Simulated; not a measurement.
Consider the following.

Relaxed TiS₂ (CdI2 type):

```
CELL_PARAMETERS angstrom
      6.81995     0.00000     0.00000
     -1.70499     2.95313     0.00000
      0.00000     0.00000     5.74070
ATOMIC_POSITIONS crystal
  Ti 0.00000 0.00000 0.00000
  Ti 0.50000 0.00000 0.00000
  S  0.16667 0.66667 0.24491
  S  0.66667 0.66667 0.24491
  S  0.33333 0.33333 0.75509
  S  0.83333 0.33333 0.75509
```

In each cell atom 3 (S, nearest neighbour Ti at 2.419 Å; its periodic images, 3.4 Å or more away, move with it) moves by s·(0.000, 0.000, 1.000) (along Cartesian z), the rest being held.

These are r2SCAN+rVV10 (plane waves to 500 eV, PAW, scalar-relativistic) values and carry that method's errors. k mesh 13×13×7 (Γ-centred), Fermi-Dirac smearing 0.05 eV. E stands for the smeared free energy. As the smearing reaches across the gap at some points, energies and forces of such displacements shift with the k mesh and the smearing. TiS2 is run without spin polarisation. TiS2 was relaxed with its symmetry unable to fall. ΔE is measured from the undisplaced structure.

The scan covers s from -0.240 to 0.240 Å in 11 points.

Task: Is this a single well or a double well?

Result: A single well with its minimum at or next to zero displacement.

Task: Is the energy the same for displacements of ±0.240 Å, and if not, which side lies higher?

Result: Not even: the negative side lies higher at ±0.240 Å. With its periodic images moving along, the atom's site symmetry in this cell is m.

Task: What is the force constant k = d²E/ds² of this move at s = 0?

Result: 10.1 eV/Å².

(A displaced cell: forces are minus the slopes of the energy, force constants its curvatures, and phonons follow from these.)
